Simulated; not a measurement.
CdTe (wurtzite, P6_3mc), plane-wave PAW PBE. The conduction-band minimum lies at Γ, with 1 equivalent valley. Second derivatives d²E/dk² of the lowest band at one valley (eV·Å²), along Cartesian directions:

```csv
direction,d²E/dk²
[100],132.1
[010],132.1
[001],141.3
[110],132.1
[101],136.8
[011],136.8
```

### Question
Find the principal effective masses, the density-of-states mass and the conductivity mass.

### Answer
Off-diagonal terms follow from H_xy = H[110] − (H_xx + H_yy)/2, and m*/mₑ = 7.620 eV·Å² over each eigenvalue: 0.054, 0.058, 0.058. One valley's DOS mass (m₁m₂m₃)^(1/3) = 0.056, conductivity mass 3/(Σ 1/mᵢ) = 0.056 mₑ.

### Question
What effective density of states Nc follows at 300 K for parabolic valleys?

### Answer
Nc = 2.509e19 × 1 × (0.056)^(3/2) ≈ 3.3e17 cm⁻³.

The workflow started from a Materials Project entry (that database holds measured and hypothetical structures alike); the Crystallography Open Database copy checked does not list it. It is not the phase usual at ambient conditions (space group No. 216). The PBE relaxation kept the symmetry of its start; its stability against distortions is not shown here. Scalar-relativistic: spin–orbit coupling is off unless named, which matters more the heavier the elements.

Potentials: the later of the program's two PAW sets.

Edges and masses are those of Kohn–Sham bands, whose gap is no quasiparticle gap.
